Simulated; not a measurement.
TaP in space group I4_1md (No. 109; Ta on 4a, P on 4a) at seven volumes, LDA in a plane-wave PAW code, shape and atoms relaxed at each. One row is withheld.

```json
[
 {"V (Å³/atom)": "13.809", "P (GPa)": "?"},
 {"V (Å³/atom)": "14.264", "P (GPa)": "15.86"},
 {"V (Å³/atom)": "14.720", "P (GPa)": "7.32"},
 {"V (Å³/atom)": "15.175", "P (GPa)": "0.00"},
 {"V (Å³/atom)": "15.630", "P (GPa)": "-6.27"},
 {"V (Å³/atom)": "16.085", "P (GPa)": "-11.64"},
 {"V (Å³/atom)": "16.540", "P (GPa)": "-16.23"}
]
```

Q: Fit the shown pressures and predict the withheld one.

A: P = (3/2)B₀(x^(7/2) − x^(5/2))[1 + (3/4)(B′ − 4)(x − 1)] with x = (V₀/V)^(2/3). Least squares on the six rows gives V₀ = 15.175 Å³/atom, B₀ = 225 GPa, B′ = 4.15. At V = 13.809, x = 1.0649 and P = 25.82 GPa. The run itself gave 25.80 GPa.

The workflow started from a Materials Project entry (that database holds measured and hypothetical structures alike); the Crystallography Open Database copy checked does not list it. COD files the formula under space group No. 141, an older centrosymmetric assignment; the polar I4_1md cell (NbAs type) used here is the accepted ambient structure of TaP, a Weyl semimetal. The LDA relaxation kept the symmetry of its start; of distortions, only those at the zone centre were tested. The run is not spin-polarised. Scalar-relativistic: spin–orbit coupling is off unless named, which matters more the heavier the elements.

Potentials: the earlier of the program's two PAW sets. The files were generated under PBE; for other functionals the program regenerates the frozen cores, and for LDA and PBEsol the local potential too.
